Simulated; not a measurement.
One stationary structure of AlAs. Space group Fm-3m (No. 225), rock salt type. These are PBEsol (plane waves to 420 eV, PAW, scalar-relativistic) values and carry that method's errors.

```cif
data_Al4As4
_chemical_formula_sum 'Al4 As4'
_space_group_name_H-M_alt 'Fm-3m'
_space_group_IT_number 225
_space_group_name_Hall '-F 4 2 3'
_cell_length_a 5.24754
_cell_length_b 5.24754
_cell_length_c 5.24754
_cell_angle_alpha 90.000
_cell_angle_beta 90.000
_cell_angle_gamma 90.000
loop_
_atom_site_label
_atom_site_type_symbol
_atom_site_symmetry_multiplicity
_atom_site_Wyckoff_symbol
_atom_site_fract_x
_atom_site_fract_y
_atom_site_fract_z
_atom_site_occupancy
Al1 Al 4 b 0.50000 0.50000 0.50000 1
As1 As 4 a 0.00000 0.00000 0.00000 1
```
(The calculation used a cell of 2 atoms; values per cell refer to that cell.)

```json
{
 "volume_per_atom": "18.06 Å³",
 "density": "4.68 g/cm³",
 "band_gap": "no gap (metallic)",
 "Density of states at the Fermi level": "about 0.45 states/eV/atom (0.05 eV Fermi–Dirac broadening, 15×15×15 k-mesh)",
 "shortest_distances": "Al–As 2.62 Å",
 "k-mesh": "15×15×15"
}
```

Band energies at high-symmetry points (eV from the Fermi level; labels of this space group; no spin-orbit coupling), from −5 eV up to 2.0 eV:

```
point           energies
-----  -----------------
Γ         0.25 0.25 0.25
X      -2.63 -2.63 -1.96
U             -2.05 0.16
K             -2.05 0.16
L            -0.29 -0.29
W      -4.82 -4.75 -4.75
```

No spin polarisation in the result.

The run could not lose the symmetry of its start.

The first start was generated by placing the elements on the sites of a structure type. Materials Project lists a structure of AlAs in the same space group, Fm-3m (No. 225); the sites were not compared with it, nor with measured phases. Known forms of AlAs include space group No. 216.
